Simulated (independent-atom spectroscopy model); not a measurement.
# Angle-resolved photoemission from 8.2 nm VO₂ on SiO₂

Model calculation of the angle-resolved photoelectron peak ratio of a uniform film on a substrate, with effective attenuation lengths from TPP-2M inelastic mean free paths (nominal band gaps) corrected for elastic scattering by the single-scattering albedo, Dirac-Hartree-Slater cross sections, magic-angle geometry in the dipole approximation. Angles are from the surface normal. Film VO₂ (4.28 g/cm³) on SiO₂ (2.2 g/cm³), photon energy 1486.7 eV, peaks V 2p3/2 (film) and Si 2s (substrate).

Attenuation lengths: 1.74 nm for the film peak in the film, 2.29 nm for the substrate peak in the film and 3.46 nm in the substrate.

The ratio is R = R∞·[1 − exp(−d/(L_f cos θ))]/exp(−d/(L_s cos θ)), with L_f and L_s the first two lengths and R∞ = 4.613 the ratio of the bulk signals, which holds the third.

```
emission angle (°)  film/substrate ratio
                 0                   164
                10                   174
                20                   207
                30                   287
```
